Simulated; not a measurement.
Starting cell, ZnSnO$_{3}$ (space group R-3):

```
CELL_PARAMETERS angstrom
      2.62801     1.51728     4.61163
     -2.62801     1.51728     4.61163
      0.00000    -3.03457     4.61163
ATOMIC_POSITIONS crystal
  Zn 0.36451 0.36451 0.36451
  Zn 0.63549 0.63549 0.63549
  Sn 0.14839 0.14839 0.14839
  Sn 0.85161 0.85161 0.85161
  O  0.04964 0.44710 0.75573
  O  0.95036 0.55290 0.24427
  O  0.75573 0.04964 0.44710
  O  0.24427 0.95036 0.55290
  O  0.44710 0.75573 0.04964
  O  0.55290 0.24427 0.95036
```

A phonon eigenvector at Γ is frozen into this cell: atom i moves by Q times the vector below, so Q is the largest atomic displacement, in Å. The cell is held.

```
atom       x       y       z
----  ------  ------  ------
Zn1    0.000   0.000   0.023
Zn2    0.000   0.000  -0.023
Sn3    0.000   0.000   0.023
Sn4    0.000   0.000  -0.023
O5     0.365   0.685   0.630
O6    -0.365  -0.685  -0.630
O7    -0.776  -0.026   0.630
O8     0.776   0.026  -0.630
O9     0.411  -0.659   0.630
O10   -0.411   0.659  -0.630
```

Computed with LDA (plane waves to 420 eV, PAW, scalar-relativistic). k mesh 8×8×8 (Γ-centred), Fermi-Dirac smearing 0.05 eV. E stands for the smeared free energy. Compression counts positive. This structure of ZnSnO3 comes from the Materials Project and wasn't matched to a measured cell, so whether it has been observed is unchecked. ZnSnO3 was relaxed with its symmetry unable to fall. ΔE is measured from the undisplaced structure.

```json
[
 {"Q (Å)": "-0.180", "−dE/dQ from forces (eV/Å)": "8.883", "ΔE (meV/cell)": "811", "P (GPa)": "-0.81"},
 {"Q (Å)": "-0.150", "−dE/dQ from forces (eV/Å)": "7.453", "ΔE (meV/cell)": "566", "P (GPa)": "-0.82"},
 {"Q (Å)": "-0.120", "−dE/dQ from forces (eV/Å)": "6.006", "ΔE (meV/cell)": "364", "P (GPa)": "-0.78"},
 {"Q (Å)": "-0.090", "−dE/dQ from forces (eV/Å)": "4.540", "ΔE (meV/cell)": "206", "P (GPa)": "-0.67"},
 {"Q (Å)": "-0.060", "−dE/dQ from forces (eV/Å)": "3.052", "ΔE (meV/cell)": "92", "P (GPa)": "-0.51"},
 {"Q (Å)": "-0.030", "−dE/dQ from forces (eV/Å)": "1.540", "ΔE (meV/cell)": "…", "P (GPa)": "-0.28"},
 {"Q (Å)": "0.000", "−dE/dQ from forces (eV/Å)": "-0.001", "ΔE (meV/cell)": "0", "P (GPa)": "0.00"},
 {"Q (Å)": "0.030", "−dE/dQ from forces (eV/Å)": "-1.575", "ΔE (meV/cell)": "…", "P (GPa)": "0.35"},
 {"Q (Å)": "0.060", "−dE/dQ from forces (eV/Å)": "-3.183", "ΔE (meV/cell)": "95", "P (GPa)": "0.77"},
 {"Q (Å)": "0.090", "−dE/dQ from forces (eV/Å)": "-4.830", "ΔE (meV/cell)": "215", "P (GPa)": "…"},
 {"Q (Å)": "0.120", "−dE/dQ from forces (eV/Å)": "-6.517", "ΔE (meV/cell)": "385", "P (GPa)": "1.81"},
 {"Q (Å)": "0.150", "−dE/dQ from forces (eV/Å)": "-8.249", "ΔE (meV/cell)": "606", "P (GPa)": "2.45"},
 {"Q (Å)": "0.180", "−dE/dQ from forces (eV/Å)": "-10.026", "ΔE (meV/cell)": "880", "P (GPa)": "3.16"}
]
```

**Question.** What belongs in the gaps?

**Answer.** 
- -0.030, ΔE (meV/cell): 23
- 0.030, ΔE (meV/cell): 24
- 0.090, P (GPa): 1.26

(For displaced atoms, the force is minus the slope of the energy, and its curvature is a force constant, which sets phonon frequencies.)
